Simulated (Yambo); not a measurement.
Yambo run on LiOH (space group Aem2, No. 39, within 0.06 Å of P4/nmm). The wavefunctions are norm-conserving PBEsol (Quantum ESPRESSO, 84 Ry, without SOC) ones on a 4×4×4 mesh (10 occupied bands); a = 4.0881 Å, b = 3.5048 Å, c = 3.5048 Å, α = 90.01°, β = 90.00°, γ = 90.00°.

Yambo input:

```
rim_cut
HF_and_locXC
RandQpts= 1000000
RandGvec= 1 Ry
EXXRLvcs= 84 Ry
VXCRLvcs= 336 Ry
% QPkrange
 1 | 1 | 10 | 11 |
 3 | 3 | 10 | 11 |
 7 | 7 | 10 | 11 |
 15 | 15 | 10 | 11 |
 17 | 17 | 10 | 11 |
 21 | 21 | 10 | 11 |
%
```

k points by index: 1 = Γ, 3 = (0, 0, -0.5), 7 = (0, -0.5, -0.5), 15 = (-0.5, 0, 0), 17 = (-0.5, 0, -0.5), 21 = (-0.5, -0.5, -0.5).

Resulting energies as the program prints them:

```
#    K-point    Band    Eo [eV]    Ehf [eV]    Vxc [eV]    Vnlxc [eV]
#
    1    10    0.000000    -6.101984    -19.38066    -25.48264
    1    11    4.238492    8.571352    -9.745530    -5.412669
    3    10    -0.722048    -7.009713    -18.38225    -24.66991
    3    11    7.114372    11.87969    -11.61097    -6.845657
    7    10    -0.391900    -6.560896    -18.60170    -24.77070
    7    11    6.271735    10.86088    -8.644076    -4.054930
    15    10    -0.353488    -6.574897    -18.75021    -24.97162
    15    11    5.494197    10.12624    -10.55501    -5.922975
    17    10    -0.670184    -6.965777    -18.51416    -24.80975
    17    11    7.914998    12.88097    -10.48246    -5.516486
    21    10    -1.140648    -7.621127    -17.97122    -24.45170
    21    11    9.063790    14.26013    -10.48587    -5.289529
```
Exchange alone, without screening.

Geometry relaxed with PBE+D3(BJ).

The structure is a Materials Project entry; no match was found in the copy of COD used, and its stability was not checked.
